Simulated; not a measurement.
KCmO2 in the NaFeO2-type structure

Computed with an electronic-structure code (plane waves, PAW, 420 eV cutoff): PBEsol, scalar-relativistic, collinear spin, 8×8×8 k-mesh. The datasets are the program's generated set soft_2.

```
K Cm O
1.0
     1.77438    1.02444    6.18897
    -1.77438    1.02444    6.18897
     0.00000   -2.04888    6.18897
K Cm O
1 1 2
Cartesian
  0.0000 0.0000 9.2835
  0.0000 0.0000 0.0000
  0.0000 0.0000 4.9987
  0.0000 0.0000 13.5682
```

The structure was built from a prototype; whether the compound forms in it isn't claimed.

Moments typed, the run going on from the state of an earlier one (μB, in the order of the atoms): 0.0, 6.93, 0.0, 0.0.

The run ends ferromagnetic, with site spin moments Cm 6.30 μB.

(1) Sketch the imaginary part of the dielectric function for independent particles (no excitons, no local fields), averaged over directions.

Answer:

(1) On a grid of 0.25 eV up to 12 eV it peaks at 10.00 eV with ε2 = 4.6; the gap on the mesh is 1.41 eV, and the smallest direct one, where absorption can begin, 1.41 eV.
(ħω (eV), ε2): (0.00, 0.00), (0.50, 0.00), (1.00, 0.00), (1.50, 0.16), (2.00, 0.57), (2.50, 1.68), (3.00, 2.40), (3.50, 1.56), (4.00, 1.60), (4.50, 2.80), (5.00, 2.93), (5.50, 3.96), (6.00, 3.40), (6.50, 3.39), (7.00, 2.68), (7.50, 2.67), (8.00, 2.93), (8.50, 3.96), (9.00, 3.82), (9.50, 3.39), (10.00, 4.55), (10.50, 3.16), (11.00, 2.04), (11.50, 2.17), (12.00, 2.01)

Semilocal functionals without a U place occupied f levels too high and empty ones too low, so gaps that touch them come out too small. For elements this heavy, spin–orbit coupling would shift levels and gaps; it isn't included here. The run wasn't fully tested for a lower electronic state. Site moments are of spin, integrated over atomic spheres. No antiparallel order was tried.

The PBEsol single point behind this (4 atoms in its input) took 94 s (wall time) on 4 threads (processor not recorded). The program was a development build.
